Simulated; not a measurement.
An input:

Input:
```yaml
crystal:
  lattice:
    - [2.9500000255, 0.0, 0.0]
    - [-1.4750000127, 2.5547749632, 0.0]
    - [0.0, 0.0, 4.6846]
  atoms:
    - { symbol: Ti, position: [0.3333333333, 0.6666666667, 0.75] }
    - { symbol: Ti, position: [0.6666666667, 0.3333333333, 0.25] }
kpoints:
  mp_grid: { grid: [13, 13, 7] }
hamiltonian:
  xc: r2scan
  dispersion: d4
  pseudopotentials: { kind: paw }
scf:
  occupations: { method: gaussian, width: 0.1 }
relax:
  f_tol: 0.02
  max_steps: 150
  cell: {}
output: { eigenvalues: true }
```

Task: How many symmetry operations and irreducible k-points will the run report?

Result: 24 operations, 84 of 1183 k-points.

Task: With a cutoff of 500 eV, how many plane waves at Γ?

Result: 929.

It took roughly 45 core-seconds on shared server cores.

Space group P6_3/mmc (hcp (Mg type)). The cell was relaxed with r²SCAN+D4 under the symmetry of its start. The run is not spin-polarised. The pairwise dispersion correction was not fitted to metals.

Potentials: the later of the program's two PAW sets.

The program is a plane-wave DFT code.
